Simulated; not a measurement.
In the unnamed program at the PBE level (PAW), BAsO₄ in the tetragonal phase (I-4; B on 2d, As on 2a, O on 8g) relaxes to a = 4.576 Å, c = 6.865 Å. B has 4 nearest neighbours from 1.48 Å (tetrahedral); As has 4 nearest neighbours from 1.71 Å (tetrahedral). Against the elements it lies at -159 kJ/mol-atom, with no fitted shifts.

It is gapped at this level: 4.45 eV (indirect). The valence maximum lies at M and the conduction minimum at Γ.

The workflow started from a Materials Project entry (that database holds measured and hypothetical structures alike); the Crystallography Open Database files this formula in space group No. 82, but the cells were not matched. Its standing as an ambient phase is unchecked. The cell was relaxed with PBE under the symmetry of its start; whether a distortion lowers the energy is not shown. The references are the lowest solids computed at this level, not always the standard phases (solids in place of the gases). Spin–orbit coupling is left out wherever it is not named.

Potentials: the later of the program's two PAW sets.
